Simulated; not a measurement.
The following input was run with an electronic-structure code.

```yaml
crystal:
  lattice:
    - [4.2812747257, 0.0, 0.0]
    - [-2.1406373628, 3.707692673, 0.0]
    - [0.0, 0.0, 4.9950228252]
  atoms:
    - { symbol: Ba, position: [0.0, 0.0, 0.0] }
    - { symbol: Cu, position: [0.3333333333, 0.6666666667, 0.5] }
    - { symbol: Ge, position: [0.6666666667, 0.3333333333, 0.5] }
basis:
  ecutwfc: 420
kpoints:
  mp_grid: { grid: [12, 12, 8] }
  band_path:
    path:
      - [[0.0, 0.0, 0.0], [0.5, 0.0, 0.0], [0.33333333, 0.33333333, 0.0], [0.0, 0.0, 0.0], [0.0, 0.0, 0.5], [0.5, 0.0, 0.5], [0.33333333, 0.33333333, 0.5], [0.0, 0.0, 0.5]]
      - [[0.5, 0.0, 0.5], [0.5, 0.0, 0.0]]
      - [[0.33333333, 0.33333333, 0.5], [0.33333333, 0.33333333, 0.0]]
    npoints: 14
hamiltonian:
  xc: lda
scf:
  occupations: { method: gaussian, width: 0.1 }
  n_extra_bands: 7
output:
  forces: true
  stress: true
  eigenvalues: true
  populations: true
  dos: { projected: true, de: 0.02, nscf_kmesh: { grid: [18, 18, 12] } }
  bader: true
  write_density: true
  write_potential: true
  elf: true
  volumetric_format: npy
```

Launched with
```bash
dft run input.yaml --threads 1 --pin off --max-ram 2560MiB --backend cpu --events-out ev --progress --plain --runs-dir out
```

Computed with DFT LDA, scalar-relativistic, plane waves, PAW.

Part of what the program printed, abridged (final results; tables in files aren't shown):

```
SCF 1 converged in 8 iterations: F = -16552.046721 eV  dr2 = 7.31e-9
SCF converged after 8 iterations
Free energy (F): -16552.046721 eV
Harris-Foulkes:  -16552.046721 eV  (|F-HF|=6.24e-9)
Internal energy: -16552.034389 eV  (E = F + TS)
E sigma→0 (E₀):  -16552.040555 eV
Entropy (-TS):   -0.012332 eV (-4.111 meV/atom)
Fermi energy:    8.943288 eV
--- Per-component energies (eV) ---
  E_band       = -673.110872
  E_kinetic    = 580.372616
  E_local      = -8993.701748  (includes V_loc(G=0)·N_el)
  E_nonlocal   = 874.585915
  E_hartree    = 3994.060090
  E_xc         = -330.355194
  E_vxc        = -315.428509  (∫ρ·V_xc dr)
  E_paw        = -8591.800063  (= ΣΔE_a)
  E_vpaw       = -807.054226  (= ΣTr[D̂ρ^β])
  E_aug_tail   = 0.000488  (compensation charges beyond the density's cutoff)
  E_ewald      = -4087.836996
  E_core_change = 2.640502  (= ΣΔE_core)
  E_smearing   = -0.012332  (= −TS)
--- Forces (eV/Å), atoms counted from 1 ---
  atom   1  Ba     0.00000000     0.00000000     0.00000000
  atom   2  Cu     0.00000000     0.00000000     0.00000000
  atom   3  Ge     0.00000000     0.00000000     0.00000000
--- Stress (GPa, compression-positive) ---
       -4.837436       0.000000       0.000000
        0.000000      -4.837436       0.000000
        0.000000       0.000000      -3.797844
  P = ⅓ Tr σ = -4.4909 GPa (-44.909 kbar)
--- Band table (eV; the first three rows and the last of 95) ---
  k-point 0: bands = ["-102.6802", "-60.5278", "-60.5278", "-60.4281", "-18.5869", "-14.7111", "-14.7111", "-14.6789", "-14.6789", "-14.6777", "-3.7516", "-3.5488", "-3.5488", "0.1604", "5.7356", "5.7356", "6.1724", "6.3652", "6.3652", "8.8596", "9.6104", "9.9554", "9.9554", "11.0355", "13.5029", "13.5029", "13.6856", "13.6856", "14.7738"]
  k-point 1: bands = ["-102.6802", "-60.5278", "-60.5278", "-60.4281", "-18.5861", "-14.7111", "-14.7111", "-14.6789", "-14.6789", "-14.6777", "-3.8037", "-3.5471", "-3.5471", "0.2778", "5.7297", "5.7297", "6.1833", "6.3642", "6.3642", "8.2208", "10.0318", "10.0318", "10.1780", "11.1663", "12.9317", "12.9317", "13.7318", "13.7318", "14.9787"]
  k-point 2: bands = ["-102.6802", "-60.5278", "-60.5278", "-60.4281", "-18.5843", "-14.7111", "-14.7111", "-14.6790", "-14.6790", "-14.6776", "-3.9211", "-3.5431", "-3.5431", "0.5651", "5.7162", "5.7162", "6.2122", "6.3608", "6.3608", "7.3823", "10.2489", "10.2489", "10.8935", "11.4957", "12.3770", "12.3770", "13.1431", "13.1431", "14.6239"]
  k-point 94: bands = ["-102.6802", "-60.5279", "-60.5279", "-60.4281", "-18.5258", "-14.7112", "-14.7107", "-14.6799", "-14.6787", "-14.6751", "-3.9654", "-3.9443", "-3.7420", "1.3465", "5.1481", "6.1877", "6.1979", "6.2977", "6.4063", "6.5555", "7.7718", "8.8791", "10.0946", "13.5754", "13.6997", "14.1098", "14.7361", "14.9912", "15.3780"]
--- Löwdin populations: 3 sites ---
  site symbol q [e]
     0     Ba      8.4724
     1     Cu     18.6576
     2     Ge     15.3881
  spilling = 0.011207 (of n_electrons = 43.000000)
--- Bader charges: 3 sites ---
  site symbol charge [e]  shift [e]
     0     Ba      1.1313     0.0000
     1     Cu     -0.4235     0.0023
     2     Ge     -0.7078     0.0023
  estimated error of the sums over rays = 4.7e-4 e
```

The run converged.

Time and hardware: the LDA single point behind this (3 atoms in its input) needed 1.7 min (wall time) on one thread (processor not recorded). The program was a development build.
